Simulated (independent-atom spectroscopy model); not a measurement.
# X-ray reflectivity of C / Rh / ZnO / Sc / Si

Calculated: specular X-ray reflectivity by Parratt recursion with Névot-Croce roughness and Henke factors; no beam divergence or background; θ is the grazing angle of incidence, not 2θ. Photon energy 10000 eV; layers from the top.

```
layer  density (g/cm³)  thickness (nm)  roughness of its top (nm)
    C                2             4.6                       0.73
   Rh            11.14            39.6                       0.51
  ZnO             5.37            25.4                       0.25
   Sc             2.93            11.5                        0.7
   Si             2.33       substrate                        0.5
```

(θ (°), log₁₀ R): (0.060, 0.00), (0.070, 0.00), (0.080, -0.01), (0.090, -0.01), (0.100, -0.01), (0.110, -0.01), (0.120, -0.01), (0.130, -0.01), (0.140, -0.01), (0.150, -0.01), (0.160, -0.01), (0.170, -0.01), (0.180, -0.02), (0.190, -0.02), (0.200, -0.02), (0.210, -0.02), (0.220, -0.02), (0.230, -0.03), (0.240, -0.03), (0.250, -0.03), (0.260, -0.04), (0.270, -0.04), (0.280, -0.05), (0.290, -0.06), (0.300, -0.07), (0.310, -0.08), (0.320, -0.09), (0.330, -0.11), (0.340, -0.14), (0.350, -0.18), (0.360, -0.28), (0.370, -0.49), (0.380, -0.64), (0.390, -0.74), (0.400, -1.09), (0.410, -1.19), (0.420, -1.07), (0.430, -1.12), (0.440, -1.35), (0.450, -1.74), (0.460, -1.75), (0.470, -1.45), (0.480, -1.36), (0.490, -1.49), (0.500, -1.86), (0.510, -2.34), (0.520, -2.03), (0.530, -1.74), (0.540, -1.67), (0.550, -1.74)

The reflectivity stays below one half from 0.37° on. Away from its ends the grid shows 3 minima deeper than 0.02 in log₁₀ R, and log₁₀ R is -1.7 at 0.55°.
